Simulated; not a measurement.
A 4-atom cell of YTlO2 (R-3m) from a materials database (r2SCAN geometry), in the program:

```
Y Tl O
1.0
     1.73925    1.00416    6.44318
    -1.73925    1.00416    6.44318
     0.00000   -2.00832    6.44318
Y Tl O
1 1 2
Direct
  0.50000 0.50000 0.50000
  0.00000 0.00000 0.00000
  0.77570 0.77570 0.77570
  0.22430 0.22430 0.22430
```

G0W0@r2SCAN with 253 empty bands, a screening cutoff of 140 eV and a 4×4×4 mesh (PAW, contour deformation) gives 2.183 eV over the mesh points, from an r2SCAN gap of 1.788 eV; it sums over 271 bands with 253 plane waves in the screening and a wave cutoff of 500 eV. No extrapolation in bands, cutoff or mesh was made for G0W0. The values are computed, spin-unpolarised, and not measurements.

(1) Another run gave a Kohn-Sham gap of 1.788 eV and a G0W0 gap of 2.122 eV, summing over 271 bands with 253 plane waves in the screening and a wave cutoff of 500 eV. What was changed?

(2) Another run gave a Kohn-Sham gap of 1.788 eV and a G0W0 gap of 2.266 eV, summing over 484 bands with 441 plane waves in the screening and a wave cutoff of 500 eV. What was changed?

Results:

(1) Frequency model Godby-Needs pole. Only the quasiparticle gap differs.

(2) Empty bands 466, screening cutoff 210 eV. The counts of bands and plane waves show that both rose or fell; the cutoff follows only within a few eV.

Spin-orbit coupling is left out; in compounds of Pb, Bi, Tl or Hg it can lower a gap by up to about 1 eV, split its edges or invert the bands.

With a shallow d shell on the cation, G0W0 converges slowly in bands and cutoff, so these values are in doubt.

Timing: 3 timed runs behind this (inputs of 4 atoms) needed 2.8 to 9.5 min of wall time each, on 2 threads of Intel Xeon Platinum 8375C (Ice Lake). Launch command: `dft run input.yaml --threads 2 --pin off --max-ram 3686MiB --backend cpu --events-out ev --progress --plain --runs-dir out`. The hosts were shared with other jobs. The program was a development build.
